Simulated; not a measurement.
In the unnamed program at the r²SCAN+D4 level (PAW), N in the tetragonal phase (P4_2/mnm; N on 4f) relaxes to a = 4.057 Å, c = 5.238 Å.

It is gapped at this level: 7.67 eV (indirect). The valence maximum lies at A and the conduction minimum at Γ.

The start of the workflow was typed in or built on a structure type; the Crystallography Open Database copy checked does not list it. It is not the usual solid phase (space group No. 205). Symmetry was held in the r²SCAN+D4 relaxation; whether a distortion lowers the energy is not shown. The substance is a gas or liquid at ambient conditions.

Potentials: the later of the program's two PAW sets.
